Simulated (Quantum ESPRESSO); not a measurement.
Al$_{3}$GaP$_{2}$CSe (made-up cell), SiGe$_{6}$ (made-up cell, one site empty) (calculated)

Calculation on a made-up crystal cell, not a measurement: periodic Kohn-Sham density functional theory in plane waves with PseudoDojo standard norm-conserving scalar-relativistic pseudopotentials, each functional with its own files (v0.5 for PBE, v0.4.1 for LDA and PBEsol), no spin polarisation, no spin-orbit coupling, atoms not relaxed, stress positive in tension, energies less a fixed whole-eV offset for each atom's element; levels are Kohn-Sham levels at fractions of this cell's reciprocal vectors, counted from the reference band (half the neutral cell's valence electrons, rounded up) at Gamma; error bars cover cutoff and k-mesh only, not smearing or the files; added strain carries the atoms with the cell, and shear is the tensor component; each bar is the largest change over components, and at least 0.002 eV, 0.002 eV per angstrom or 0.02 GPa; energies are for the whole cell, and the offsets were chosen from early runs and are not element reference energies. Program: Quantum ESPRESSO 7.5.

Common to all runs: lattice type zincblende/diamond; functional pbe; scf tolerance 1e-07 eV; electrons removed 0.

(1) Al$_{3}$GaP$_{2}$CSe (made-up cell)

Unstrained structure:
```
CELL_PARAMETERS angstrom
5.53320 -0.01420 0.10500
-0.01420 5.36710 0.00390
0.10500 0.00390 5.34940
ATOMIC_POSITIONS crystal
Al 0.99964 0.99961 0.99505
Al 0.98782 0.49866 0.50053
Ga 0.49669 0.98132 0.51759
Al 0.50581 0.49540 0.00081
P 0.25380 0.25241 0.23000
Se 0.25623 0.74555 0.74481
C 0.74753 0.23795 0.75171
P 0.75498 0.73315 0.26129
```

* cutoff: 1170 eV
* fermi dirac smearing: 0.025 eV
* added strain kind: biaxial xx and yy
* added strain: -0.0095
* k mesh: 4 x 4 x 4, shifted by half a step
* structure shown: before the added strain of -0.0095
* free energy less offsets: 2.987 eV
* smearing term minus ts: 0 eV
* scf iterations: 12
* pressure: 1.93 GPa
* stress xx: -1.387 GPa
* stress yy: -1.871 GPa
* stress zz: -2.531 GPa
* stress yz: 2.817 GPa
* stress xz: 3.912 GPa
* stress xy: -2.701 GPa
* reference band: 26
* error bar energy: 0.006708 eV
* error bar stress: 0.02 GPa
* error bar force: 0.002908 eV/Å
* error bar next band up: 0.002 eV
* error bars from: tighter rerun of this cell

Atoms:
```csv
atoms element,atom site,atom energy offset (eV)
Al,1,-64
Al,2,-64
Ga,3,-2080
Al,4,-64
P,5,-189
Se,6,-3300
C,7,-163
P,8,-189
```

Forces:
```csv
site,x (eV/Å),y (eV/Å),z (eV/Å)
1,-2.882,2.492,-0.5063
2,-1.477,-3.602,1.167
3,3.902,4.711,-1.572
4,3.158,-2.173,-1.36
5,-0.6231,-0.8383,1.569
6,-1.81,-1.993,1.48
7,0.2471,0.4649,0.2275
8,-0.5146,0.9389,-1.006
```

Levels:
```csv
level k point,next band up (eV)
Gamma,0.4586
"(1/2,1/2,1/2)",0.876
"(0.15,0,0)",0.7495
"(0,0.15,0)",0.7611
"(0,0,0.15)",0.7422
```

(2) Al$_{3}$GaP$_{2}$CSe (made-up cell)

Structure as in entry 1.

* cutoff: 1170 eV
* fermi dirac smearing: 0.025 eV
* added strain kind: biaxial xx and yy
* added strain: -0.0066
* k mesh: 4 x 4 x 4, shifted by half a step
* structure shown: before the added strain of -0.0066
* free energy less offsets: 2.979 eV
* smearing term minus ts: 0 eV
* scf iterations: 12
* pressure: 1.423 GPa
* stress xx: -0.7969 GPa
* stress yy: -1.333 GPa
* stress zz: -2.139 GPa
* stress yz: 2.753 GPa
* stress xz: 3.842 GPa
* stress xy: -2.635 GPa
* reference band: 26
* error bar energy: 0.006708 eV
* error bar stress: 0.02 GPa
* error bar force: 0.002908 eV/Å
* error bar next band up: 0.002 eV
* error bars from: tighter rerun of a related cell

Atoms:
```csv
atoms element,atom site,atom energy offset (eV)
Al,1,-64
Al,2,-64
Ga,3,-2080
Al,4,-64
P,5,-189
Se,6,-3300
C,7,-163
P,8,-189
```

Forces:
```csv
site,x (eV/Å),y (eV/Å),z (eV/Å)
1,-2.854,2.472,-0.496
2,-1.472,-3.57,1.141
3,3.865,4.655,-1.544
4,3.124,-2.173,-1.333
5,-0.6181,-0.8203,1.538
6,-1.786,-1.959,1.455
7,0.2463,0.4655,0.2303
8,-0.5052,0.9291,-0.9925
```

Levels:
```csv
level k point,next band up (eV)
Gamma,0.4577
"(1/2,1/2,1/2)",0.8503
"(0.15,0,0)",0.7484
"(0,0.15,0)",0.7622
"(0,0,0.15)",0.7389
```

(3) Al$_{3}$GaP$_{2}$CSe (made-up cell)

Structure as in entry 1.

- cutoff: 1170 eV
- fermi dirac smearing: 0.025 eV
- added strain kind: biaxial xx and yy
- added strain: 0.0021
- k mesh: 4 x 4 x 4, shifted by half a step
- structure shown: before the added strain of 0.0021
- free energy less offsets: 2.975 eV
- smearing term minus ts: 0 eV
- scf iterations: 11
- pressure: -0.01025 GPa
- stress xx: 0.8741 GPa
- stress yy: 0.198 GPa
- stress zz: -1.041 GPa
- stress yz: 2.572 GPa
- stress xz: 3.638 GPa
- stress xy: -2.449 GPa
- reference band: 26
- error bar energy: 0.006708 eV
- error bar stress: 0.02 GPa
- error bar force: 0.002908 eV/Å
- error bar next band up: 0.002 eV
- error bars from: tighter rerun of a related cell

Atoms:
```csv
atoms element,atom site,atom energy offset (eV)
Al,1,-64
Al,2,-64
Ga,3,-2080
Al,4,-64
P,5,-189
Se,6,-3300
C,7,-163
P,8,-189
```

Forces:
```csv
site,x (eV/Å),y (eV/Å),z (eV/Å)
1,-2.769,2.416,-0.4664
2,-1.456,-3.48,1.067
3,3.756,4.492,-1.464
4,3.024,-2.169,-1.254
5,-0.6041,-0.7677,1.449
6,-1.715,-1.86,1.384
7,0.2441,0.4672,0.2385
8,-0.481,0.9001,-0.9546
```

Levels:
```csv
level k point,next band up (eV)
Gamma,0.4551
"(1/2,1/2,1/2)",0.7733
"(0.15,0,0)",0.7447
"(0,0.15,0)",0.7646
"(0,0,0.15)",0.7291
```

(4) Al$_{3}$GaP$_{2}$CSe (made-up cell)

Structure as in entry 1.

- cutoff: 1170 eV
- fermi dirac smearing: 0.025 eV
- added strain kind: biaxial xx and yy
- added strain: 0.0054
- k mesh: 4 x 4 x 4, shifted by half a step
- structure shown: before the added strain of 0.0054
- free energy less offsets: 2.981 eV
- smearing term minus ts: 0 eV
- scf iterations: 11
- pressure: -0.5224 GPa
- stress xx: 1.474 GPa
- stress yy: 0.7468 GPa
- stress zz: -0.6542 GPa
- stress yz: 2.509 GPa
- stress xz: 3.567 GPa
- stress xy: -2.383 GPa
- reference band: 26
- error bar energy: 0.006708 eV
- error bar stress: 0.02 GPa
- error bar force: 0.002908 eV/Å
- error bar next band up: 0.002 eV
- error bars from: tighter rerun of a related cell

Atoms:
```csv
atoms element,atom site,atom energy offset (eV)
Al,1,-64
Al,2,-64
Ga,3,-2080
Al,4,-64
P,5,-189
Se,6,-3300
C,7,-163
P,8,-189
```

Forces:
```csv
site,x (eV/Å),y (eV/Å),z (eV/Å)
1,-2.737,2.396,-0.4557
2,-1.45,-3.446,1.04
3,3.717,4.433,-1.436
4,2.988,-2.166,-1.226
5,-0.5999,-0.7488,1.417
6,-1.689,-1.825,1.36
7,0.2434,0.468,0.2414
8,-0.4728,0.8881,-0.9406
```

Levels:
```csv
level k point,next band up (eV)
Gamma,0.4538
"(1/2,1/2,1/2)",0.744
"(0.15,0,0)",0.743
"(0,0.15,0)",0.765
"(0,0,0.15)",0.7251
```

(5) Al$_{3}$GaP$_{2}$CSe (made-up cell)

Structure as in entry 1.

- cutoff: 1170 eV
- fermi dirac smearing: 0.025 eV
- added strain kind: biaxial xx and yy
- added strain: 0.0135
- k mesh: 4 x 4 x 4, shifted by half a step
- structure shown: before the added strain of 0.0135
- free energy less offsets: 3.01 eV
- smearing term minus ts: 0 eV
- scf iterations: 11
- pressure: -1.714 GPa
- stress xx: 2.875 GPa
- stress yy: 2.029 GPa
- stress zz: 0.2392 GPa
- stress yz: 2.355 GPa
- stress xz: 3.393 GPa
- stress xy: -2.223 GPa
- reference band: 26
- error bar energy: 0.006708 eV
- error bar stress: 0.02 GPa
- error bar force: 0.002908 eV/Å
- error bar next band up: 0.002 eV
- error bars from: tighter rerun of a related cell

Atoms:
```csv
atoms element,atom site,atom energy offset (eV)
Al,1,-64
Al,2,-64
Ga,3,-2080
Al,4,-64
P,5,-189
Se,6,-3300
C,7,-163
P,8,-189
```

Forces:
```csv
site,x (eV/Å),y (eV/Å),z (eV/Å)
1,-2.66,2.343,-0.4309
2,-1.434,-3.363,0.9746
3,3.619,4.288,-1.365
4,2.899,-2.16,-1.158
5,-0.5882,-0.7024,1.339
6,-1.628,-1.737,1.298
7,0.2414,0.4707,0.2485
8,-0.4497,0.8604,-0.9074
```

Levels:
```csv
level k point,next band up (eV)
Gamma,0.4508
"(1/2,1/2,1/2)",0.6725
"(0.15,0,0)",0.7393
"(0,0.15,0)",0.7651
"(0,0,0.15)",0.7159
```

(6) SiGe$_{6}$ (made-up cell, one site empty)

Unstrained structure:
```
CELL_PARAMETERS angstrom
5.80040 -0.08600 0.03670
-0.08600 5.73500 -0.02000
0.03670 -0.02000 5.85220
ATOMIC_POSITIONS crystal
Ge 0.00527 0.99199 0.00414
Ge 0.99959 0.49223 0.50483
Ge 0.49715 0.99478 0.49481
Ge 0.49584 0.50091 0.00366
Ge 0.24623 0.75817 0.75061
Si 0.74923 0.25133 0.74841
Ge 0.75331 0.74328 0.25181
```

* empty site: 5
* cutoff: 1061 eV
* fermi dirac smearing: 0.1 eV
* added strain kind: shear xy
* added strain: -0.0232
* k mesh: 6 x 6 x 6, shifted by half a step
* structure shown: before the added strain of -0.0232
* free energy less offsets: -0.8259 eV
* smearing term minus ts: -0.07891 eV
* scf iterations: 11
* pressure: -2.814 GPa
* stress xx: 2.856 GPa
* stress yy: 2.378 GPa
* stress zz: 3.209 GPa
* stress yz: -0.07531 GPa
* stress xz: 1.242 GPa
* stress xy: -3.164 GPa
* fermi level: -0.2704 eV
* reference band: 44
* error bar energy: 0.003746 eV
* error bar stress: 0.02 GPa
* error bar force: 0.002708 eV/Å
* error bar next band up: 0.002 eV
* error bar fermi level: 0.009759 eV
* error bars from: tighter rerun of a related cell

Atoms:
```csv
atoms element,atom site,atom energy offset (eV)
Ge,1,-2430
Ge,2,-2430
Ge,3,-2430
Ge,4,-2430
Ge,6,-2430
Si,7,-115
Ge,8,-2430
```

Forces:
```csv
site,x (eV/Å),y (eV/Å),z (eV/Å)
1,-0.1884,1.096,-0.5112
2,-0.08847,0.1482,-0.3905
3,0.5811,0.5286,-0.1495
4,-0.1977,-0.5879,-0.7089
6,0.1808,-0.5869,0.3376
7,-0.2555,-0.4802,0.5563
8,-0.0318,-0.1173,0.8662
```

Levels:
```csv
level k point,next band up (eV)
Gamma,0.5519
"(1/2,1/2,1/2)",-0.16
"(0.15,0,0)",0.4831
"(0,0.15,0)",0.4988
"(0,0,0.15)",0.4079
```

(7) SiGe$_{6}$ (made-up cell, one site empty)

Structure as in entry 6.

- empty site: 5
- cutoff: 1061 eV
- fermi dirac smearing: 0.1 eV
- added strain kind: shear xy
- added strain: -0.0002
- k mesh: 6 x 6 x 6, shifted by half a step
- structure shown: before the added strain of -0.0002
- free energy less offsets: -0.9488 eV
- smearing term minus ts: -0.07785 eV
- scf iterations: 11
- pressure: -3.121 GPa
- stress xx: 3.198 GPa
- stress yy: 2.69 GPa
- stress zz: 3.474 GPa
- stress yz: -0.2746 GPa
- stress xz: 1.284 GPa
- stress xy: -1.298 GPa
- fermi level: -0.3232 eV
- reference band: 44
- error bar energy: 0.003746 eV
- error bar stress: 0.02 GPa
- error bar force: 0.002708 eV/Å
- error bar next band up: 0.002 eV
- error bar fermi level: 0.009759 eV
- error bars from: tighter rerun of a related cell

Atoms:
```csv
atoms element,atom site,atom energy offset (eV)
Ge,1,-2430
Ge,2,-2430
Ge,3,-2430
Ge,4,-2430
Ge,6,-2430
Si,7,-115
Ge,8,-2430
```

Forces:
```csv
site,x (eV/Å),y (eV/Å),z (eV/Å)
1,-0.4388,1.011,-0.2471
2,0.005487,0.02738,-0.1505
3,0.4004,0.6149,0.09395
4,-0.02506,-0.4348,-0.4908
6,0.2559,-0.6289,0.03343
7,-0.1882,-0.4613,0.3952
8,-0.009796,-0.1278,0.3659
```

Levels:
```csv
level k point,next band up (eV)
Gamma,0.5445
"(1/2,1/2,1/2)",-0.1932
"(0.15,0,0)",0.4609
"(0,0.15,0)",0.4824
"(0,0,0.15)",0.4451
```

(8) SiGe$_{6}$ (made-up cell, one site empty)

Structure as in entry 6.

* empty site: 5
* cutoff: 1061 eV
* fermi dirac smearing: 0.1 eV
* added strain kind: shear xy
* added strain: 0.0026
* k mesh: 6 x 6 x 6, shifted by half a step
* structure shown: before the added strain of 0.0026
* stress yz: withheld
* stress xz: withheld

Atoms:
```csv
atoms element,atom site,atom energy offset (eV)
Ge,1,-2430
Ge,2,-2430
Ge,3,-2430
Ge,4,-2430
Ge,6,-2430
Si,7,-115
Ge,8,-2430
```

(9) SiGe$_{6}$ (made-up cell, one site empty)

Structure as in entry 6.

* empty site: 5
* cutoff: 1061 eV
* fermi dirac smearing: 0.1 eV
* added strain kind: shear xy
* added strain: 0.0108
* k mesh: 6 x 6 x 6, shifted by half a step
* structure shown: before the added strain of 0.0108
* stress yy: withheld
* stress xx: withheld
* fermi level: withheld
* stress yz: withheld

Atoms:
```csv
atoms element,atom site,atom energy offset (eV)
Ge,1,-2430
Ge,2,-2430
Ge,3,-2430
Ge,4,-2430
Ge,6,-2430
Si,7,-115
Ge,8,-2430
```

(10) SiGe$_{6}$ (made-up cell, one site empty)

Structure as in entry 6.

* empty site: 5
* cutoff: 1061 eV
* fermi dirac smearing: 0.1 eV
* added strain kind: shear xy
* added strain: 0.0182
* k mesh: 6 x 6 x 6, shifted by half a step
* structure shown: before the added strain of 0.0182
* pressure: withheld
* fermi level: withheld

Atoms:
```csv
atoms element,atom site,atom energy offset (eV)
Ge,1,-2430
Ge,2,-2430
Ge,3,-2430
Ge,4,-2430
Ge,6,-2430
Si,7,-115
Ge,8,-2430
```

**Q.** Give the missing stress yz for SiGe$_{6}$ (made-up cell, one site empty) (entry 8).
**A.** -0.2985 GPa

**Q.** Estimate the stress xz of SiGe$_{6}$ (made-up cell, one site empty) (entry 8).
**A.** 1.289 GPa

**Q.** What stress yy does the calculation give for SiGe$_{6}$ (made-up cell, one site empty) (entry 9)?
**A.** 2.743 GPa

**Q.** What stress xx does the calculation give for SiGe$_{6}$ (made-up cell, one site empty) (entry 9)?
**A.** 3.258 GPa

**Q.** SiGe$_{6}$ (made-up cell, one site empty) (entry 9): fermi level?
**A.** -0.3318 eV

**Q.** Estimate the stress yz of SiGe$_{6}$ (made-up cell, one site empty) (entry 9).
**A.** -0.3684 GPa

**Q.** Give the table of forces values for SiGe$_{6}$ (made-up cell, one site empty) (entry 9).
**A.** 
Forces:
```csv
site,x (eV/Å),y (eV/Å),z (eV/Å)
1,-0.5537,0.9782,-0.1228
2,0.05719,-0.03818,-0.03772
3,0.3078,0.665,0.2098
4,0.05069,-0.3685,-0.3889
6,0.2916,-0.6485,-0.1096
7,-0.1563,-0.4538,0.3215
8,0.002728,-0.1341,0.1278
```

**Q.** What pressure does the calculation give for SiGe$_{6}$ (made-up cell, one site empty) (entry 10)?
**A.** -3.176 GPa

**Q.** Estimate the fermi level of SiGe$_{6}$ (made-up cell, one site empty) (entry 10).
**A.** -0.331 eV

**Q.** Give the table of forces values for SiGe$_{6}$ (made-up cell, one site empty) (entry 10).
**A.** 
Forces:
```csv
site,x (eV/Å),y (eV/Å),z (eV/Å)
1,-0.6293,0.9591,-0.03836
2,0.09514,-0.08557,0.0385
3,0.2423,0.7017,0.2887
4,0.09955,-0.3272,-0.321
6,0.3169,-0.6613,-0.2064
7,-0.1359,-0.4485,0.2727
8,0.01141,-0.1382,-0.03419
```

Further results for SiGe$_{6}$ (made-up cell, one site empty) (entry 8):

* free energy less offsets: -0.9569 eV
* smearing term minus ts: -0.07773 eV
* scf iterations: 11
* pressure: -3.141 GPa
* stress xx: 3.22 GPa
* stress yy: 2.71 GPa
* stress zz: 3.491 GPa
* stress xy: -1.071 GPa
* fermi level: -0.3264 eV
* reference band: 44
* error bar energy: 0.003746 eV
* error bar stress: 0.02 GPa
* error bar force: 0.002708 eV/Å
* error bar next band up: 0.002 eV
* error bar fermi level: 0.009759 eV
* error bars from: tighter rerun of a related cell

Forces:
```csv
site,x (eV/Å),y (eV/Å),z (eV/Å)
1,-0.4684,1.001,-0.2152
2,0.01798,0.01105,-0.1217
3,0.3772,0.6271,0.1234
4,-0.005583,-0.4178,-0.4651
6,0.2645,-0.6337,-0.002831
7,-0.1798,-0.459,0.3762
8,-0.005907,-0.1289,0.3053
```

Levels:
```csv
level k point,next band up (eV)
Gamma,0.5412
"(1/2,1/2,1/2)",-0.1938
"(0.15,0,0)",0.4593
"(0,0.15,0)",0.4797
"(0,0,0.15)",0.4538
```

Further results for SiGe$_{6}$ (made-up cell, one site empty) (entry 9):

- free energy less offsets: -0.9719 eV
- smearing term minus ts: -0.07749 eV
- scf iterations: 11
- pressure: -3.175 GPa
- stress zz: 3.523 GPa
- stress xz: 1.307 GPa
- stress xy: -0.4075 GPa
- reference band: 44
- error bar energy: 0.003746 eV
- error bar stress: 0.02 GPa
- error bar force: 0.002708 eV/Å
- error bar next band up: 0.002 eV
- error bar fermi level: 0.009759 eV
- error bars from: tighter rerun of a related cell

Levels:
```csv
level k point,next band up (eV)
Gamma,0.5302
"(1/2,1/2,1/2)",-0.1952
"(0.15,0,0)",0.4581
"(0,0.15,0)",0.4731
"(0,0,0.15)",0.4798
```

Further results for SiGe$_{6}$ (made-up cell, one site empty) (entry 10):

- free energy less offsets: -0.9747 eV
- smearing term minus ts: -0.07744 eV
- scf iterations: 11
- stress xx: 3.258 GPa
- stress yy: 2.741 GPa
- stress zz: 3.527 GPa
- stress yz: -0.4312 GPa
- stress xz: 1.321 GPa
- stress xy: 0.1949 GPa
- reference band: 44
- error bar energy: 0.003746 eV
- error bar stress: 0.02 GPa
- error bar force: 0.002708 eV/Å
- error bar next band up: 0.002 eV
- error bar fermi level: 0.009759 eV
- error bars from: tighter rerun of a related cell

Levels:
```csv
level k point,next band up (eV)
Gamma,0.5225
"(1/2,1/2,1/2)",-0.1973
"(0.15,0,0)",0.4626
"(0,0.15,0)",0.4719
"(0,0,0.15)",0.4599
```
